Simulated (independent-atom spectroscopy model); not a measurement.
## Simulated characterisation of Ta₂O₅

Density 8.2 g/cm³ (nominal value); formula mass 442 g/mol; mass fractions Ta 81.9 %, O 18.1 %.

**X-ray fluorescence.** Simulated primary fluorescence of a thick homogeneous sample (Sherman equation, xraylib cascade cross sections); no secondary enhancement or detector response. Only a fixed set of main lines is modelled (Kα, Kβ; from Sc Lℓ, Lη, Lα, Lβ1-4,6,15, Lγ1-3; from Gd Mα and Mβ, which are rough), and Siegbahn partners within 80 eV are merged at their weighted mean. Lines under 1 keV or 0.3 % are left out.

Conditions: 15 keV photons, incidence 30°, take-off 60° from the surface.

| energy (keV) | assignment | relative intensity | depth (μm) |
| --- | --- | --- | --- |
| 1.709 | Ta Mα1,2 | 4.1 | 0.78 |
| 1.766 | Ta Mβ | 0.91 | 0.50 |
| 7.173 | Ta Lℓ | 4.0 | 2.9 |
| 8.140 | Ta Lα1,2 | 100.0 | 3.3 |
| 8.428 | Ta Lη | 1.7 | 3.4 |
| 9.213 | Ta Lβ4 | 9.9 | 3.7 |
| 9.316 | Ta Lβ6 | 1.2 | 3.7 |
| 9.343 | Ta Lβ1 | 70.2 | 3.7 |
| 9.488 | Ta Lβ3 | 12.9 | 3.8 |
| 9.651 | Ta Lβ2,15 | 20.4 | 3.8 |
| 10.895 | Ta Lγ1 | 10.5 | 3.0 |
| 11.251 | Ta Lγ2,3 | 4.2 | 2.7 |

The depth is the 1/e sampling depth of each line in this geometry.

**X-ray optical constants.** Computed refractive index n = 1 − δ + iβ (Henke tables, independent atoms, no near-edge structure). The attenuation length counts photoabsorption alone, and no critical angle is given where β exceeds 0.3 δ.

```
hν (eV)          δ          β  attenuation length (μm)  critical angle (°)
   57.8  1.181e-01  1.011e-01                   0.0169                   –
  91.84  4.474e-02  2.648e-02                   0.0406                   –
    120  2.613e-02  1.749e-02                   0.0470                   –
  676.8  1.968e-03  1.012e-03                    0.144                   –
   1070  8.921e-04  2.574e-04                    0.358                2.42
 1253.6  6.456e-04  1.561e-04                    0.504                2.06
 4510.8  6.789e-05  1.033e-05                     2.12               0.668
 6930.3  2.847e-05  2.256e-06                     6.31               0.432
 8047.8  2.085e-05  1.323e-06                     9.27               0.370
```

The total electron density is 2.08 per Å³.

**Photon attenuation.** Calculated by the mixture rule from the Elam, Ravel and Sieber tables (narrow beam).

```
hν (keV)  μ/ρ (cm²/g)  half-value layer (mm)  photo (%)  coherent (%)  incoherent (%)
    1.77         2014               0.000420       99.6           0.4             0.0
    4.07        739.7                0.00114       99.1           0.9             0.0
       5        445.1                0.00190       98.6           1.4             0.0
      10        195.9                0.00431       98.1           1.9             0.0
   17.48        73.86                 0.0114       97.2           2.6             0.1
      50        4.722                  0.179       88.0           9.6             2.3
     100        3.550                  0.238       92.8           4.1             3.1
   122.1        2.140                  0.395       90.1           4.8             5.0
     150        1.278                  0.661       86.3           5.6             8.1
     421       0.1590                   5.32       44.9           6.7            48.4
```

**Photoelectron survey.** Simulated survey. Each area is atoms × Dirac-Hartree-Slater cross section × dipole angular factor (unpolarised light) × TPP-2M mean free path, with flat transmission and tabulated elemental binding energies, so there are no chemical shifts. The TPP-2M gap parameter is 4.4 eV. At this photon energy non-dipole terms are ignored and TPP-2M is extrapolated. Listed are full shells bound by more than 14 eV, with kinetic energy above 150 eV and area above 1 % of the strongest (a doublet is listed only if both partners pass the cuts on binding and kinetic energy, and then whole if its stronger partner passes 1 %); Auger lines and the 2s levels of N, O and F are left out, and shallow levels are bands in real solids.

Conditions: photon energy 5414.7 eV, 54.7° between source and analyser.

| binding energy (eV) | assignment | relative intensity |
| --- | --- | --- |
| 21.6 | Ta 4f7/2 | 2.6 |
| 23.5 | Ta 4f5/2 | 2.1 |
| 32.7 | Ta 5p3/2 | 4.1 |
| 42.2 | Ta 5p1/2 | 2.4 |
| 69.7 | Ta 5s | 2.5 |
| 226.4 | Ta 4d5/2 | 23.3 |
| 237.9 | Ta 4d3/2 | 17.2 |
| 400.9 | Ta 4p3/2 | 27.7 |
| 463.4 | Ta 4p1/2 | 15.0 |
| 532.0 | O 1s | 10.0 |
| 563.4 | Ta 4s | 12.6 |
| 1735.0 | Ta 3d5/2 | 100.0 |
| 1793.0 | Ta 3d3/2 | 72.6 |
| 2194.0 | Ta 3p3/2 | 86.0 |
| 2469.0 | Ta 3p1/2 | 41.9 |
| 2708.0 | Ta 3s | 28.3 |
